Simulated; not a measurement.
Problem. Write an input for a single-point calculation of FrI with PBE (scalar-relativistic), a cutoff of 600 eV (density cutoff 5 times that), a Γ-centred 8×8×8 mesh and Gaussian smearing of 0.05 eV, without spin polarisation. Forces, stress and eigenvalues are wanted. The structure:
```
CELL_PARAMETERS angstrom
4.9890825793 0.0000000000 0.0000000000
0.0000000000 4.9890825793 0.0000000000
0.0000000000 0.0000000000 4.9890825793
ATOMIC_POSITIONS crystal
Fr 0.0000000000 0.0000000000 0.0000000000
I 0.5000000000 0.5000000000 0.5000000000
```

Solution. 
```yaml
crystal:
  lattice:
    - [4.9890825793, 0.0, 0.0]
    - [0.0, 4.9890825793, 0.0]
    - [0.0, 0.0, 4.9890825793]
  atoms:
    - { symbol: Fr, position: [0.0, 0.0, 0.0] }
    - { symbol: I, position: [0.5, 0.5, 0.5] }
basis:
  ecutwfc: 600
  ecutrho_ratio: 5
kpoints:
  mp_grid: { grid: [8, 8, 8] }
hamiltonian:
  xc: pbe
scf:
  occupations: { method: gaussian, width: 0.05 }
output:
  forces: true
  stress: true
  eigenvalues: true
```

Run as written, it has 36 valence electrons, 4139 plane waves at Γ, 48 symmetry operations and 35 irreducible k-points; it took 8 SCF iterations in all. 

The structure was built from a prototype; whether the compound forms in it isn't claimed.

Run time: a run of the PBE single point behind this (2 atoms in its input) needed 3.1 s of wall time on 2 threads of Arm Neoverse V1, with a peak memory of 0.58 GiB. The command was `dft run input.yaml --threads 2 --pin off --max-ram 3072MiB --backend cpu --events-out ev --progress --plain --runs-dir out`. The host was shared with other jobs. The program was a development build.
